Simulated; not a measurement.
One stationary structure of Be. Space group P6₃/mmc (No. 194), hcp (Mg type). Calculation: PBEsol (plane waves to 420 eV, PAW, scalar-relativistic).

```cif
data_Be2
_chemical_formula_sum 'Be2'
_space_group_name_H-M_alt 'P 1'
_space_group_IT_number 1
_cell_length_a 2.25685
_cell_length_b 2.25685
_cell_length_c 3.55251
_cell_angle_alpha 90.000
_cell_angle_beta 90.000
_cell_angle_gamma 120.000
loop_
_space_group_symop_operation_xyz
  'x, y, z'
loop_
_atom_site_label
_atom_site_type_symbol
_atom_site_fract_x
_atom_site_fract_y
_atom_site_fract_z
_atom_site_occupancy
Be1 Be 0.33333 0.66667 0.25000 1
Be2 Be 0.66667 0.33333 0.75000 1
```

For Be, the volume per atom comes out as 7.84 Å³, the band gap is no gap (metallic) and the density of states at the Fermi level is about 0.038 states/eV/atom (0.05 eV Fermi–Dirac broadening, 23×23×13 k-mesh). The shortest distances is Be–Be 2.20 Å and the k-mesh comes out as 23×23×13.

No spin polarisation in the result.

The run could not lose the symmetry of its start.

It was reached from a disturbed copy of a P6/mmm (No. 191) cell (AFLOW prototype A_hP1_191_a (A_f, as in Sn)), against which it lies -0.53 eV/atom.
